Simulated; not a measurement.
Geometry optimisation: input, command and trajectory.

```yaml
crystal:
  lattice:
    - [3.4908913553, 0.0, 0.0]
    - [0.0, 3.4908913553, 0.0]
    - [0.0, 0.0, 5.2127173199]
  atoms:
    - { symbol: Al, position: [0.5, 0.5, 0.5] }
    - { symbol: B, position: [0.0, 0.0, 0.0] }
    - { symbol: P, position: [0.5, 0.0, 0.7908047642] }
    - { symbol: P, position: [0.0, 0.5, 0.2091952358] }
basis:
  ecutwfc: 500
kpoints:
  mp_grid: { grid: [8, 8, 6] }
hamiltonian:
  xc: r2scan
scf:
  occupations: { method: gaussian, width: 0.02 }
output:
  forces: true
  stress: true
  eigenvalues: true
relax:
  adjacent_minimum: "off"
  f_tol: 0.01
  max_steps: 60
  cell: { stress_tol: 0.1 }
```

```bash
dft run input.yaml --threads 1 --pin off --max-ram 2560MiB --backend cpu --events-out ev --progress --plain --runs-dir out
```

Method: DFT r2SCAN, scalar-relativistic, plane waves, PAW.

Of 4 frames 3 are shown, positions in Å and forces in eV/Å; the SCF threshold varies from step to step. Steps run on the plane waves of an earlier cell, with a Pulay correction in the pressure. The basis is chosen afresh for the last frame, the zero of the energies, and at times for earlier ones too; energy and pressure step there, also at an unchanged geometry.

```xyz
4
Lattice="3.4909 0.0000 0.0000 0.0000 3.4909 0.0000 0.0000 0.0000 5.2127" Properties=species:S:1:pos:R:3:forces:R:3 pbc="T T T" step=1 free_energy_over_end_meV_per_atom=0.01 pressure_GPa=0.07
Al    1.7454    1.7454    2.6064    0.0000    0.0000    0.0000
B     0.0000    0.0000    0.0000    0.0000    0.0000    0.0000
P     1.7454    0.0000    4.1222    0.0000    0.0000    0.0099
P     0.0000    1.7454    1.0905    0.0000    0.0000   -0.0099
4
Lattice="3.4896 0.0000 0.0000 0.0000 3.4896 0.0000 0.0000 0.0000 5.2182" Properties=species:S:1:pos:R:3:forces:R:3 pbc="T T T" step=2 free_energy_over_end_meV_per_atom=0.00 pressure_GPa=0.01
Al    1.7448    1.7448    2.6091    0.0000    0.0000    0.0000
B     0.0000    0.0000    0.0000    0.0000    0.0000    0.0000
P     1.7448    0.0000    4.1267    0.0000    0.0000    0.0102
P     0.0000    1.7448    1.0915    0.0000    0.0000   -0.0102
4
Lattice="3.4904 0.0000 0.0000 0.0000 3.4904 0.0000 0.0000 0.0000 5.2168" Properties=species:S:1:pos:R:3:forces:R:3 pbc="T T T" step=4 free_energy_over_end_meV_per_atom=0.00 pressure_GPa=-0.01
Al    1.7452    1.7452    2.6084    0.0000    0.0000    0.0000
B     0.0000    0.0000    0.0000    0.0000    0.0000    0.0000
P     1.7452    0.0000    4.1260    0.0000    0.0000   -0.0009
P     0.0000    1.7452    1.0908    0.0000    0.0000    0.0009
```

It took 46 s on 1 thread of Arm Neoverse V2, on a shared host, peak memory 0.49 GiB.